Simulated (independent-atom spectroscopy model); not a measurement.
## X-ray reflectivity of MoSe₂ / Si

Simulated: specular X-ray reflectivity by Parratt recursion with Névot-Croce roughness and Henke factors; no beam divergence or background; θ is the grazing angle of incidence, not 2θ. Photon energy 10000 eV; layers from the top.

```
layer  density (g/cm³)  thickness (nm)  roughness of its top (nm)
MoSe₂             6.16            2.68                       0.89
   Si             2.33       substrate                       0.24
```

```
θ (°)  log₁₀ R
  0.1    -0.01
 0.15    -0.03
  0.2    -0.58
 0.25    -1.01
  0.3    -1.29
 0.35    -1.51
  0.4    -1.71
 0.45    -1.88
  0.5    -2.06
 0.55    -2.22
  0.6    -2.39
 0.65    -2.56
  0.7    -2.73
 0.75    -2.90
  0.8    -3.08
 0.85    -3.27
  0.9    -3.46
 0.95    -3.67
    1    -3.87
 1.05    -4.08
  1.1    -4.29
 1.15    -4.48
  1.2    -4.65
 1.25    -4.77
  1.3    -4.85
 1.35    -4.90
  1.4    -4.93
 1.45    -4.96
  1.5    -4.98
 1.55    -5.02
  1.6    -5.06
 1.65    -5.10
  1.7    -5.15
 1.75    -5.21
  1.8    -5.27
 1.85    -5.33
  1.9    -5.39
 1.95    -5.45
    2    -5.52
 2.05    -5.58
```

The reflectivity stays below one half from 0.2° on. Away from its ends the grid shows no minima deeper than 0.02 in log₁₀ R, and log₁₀ R is -5.6 at 2.05°.
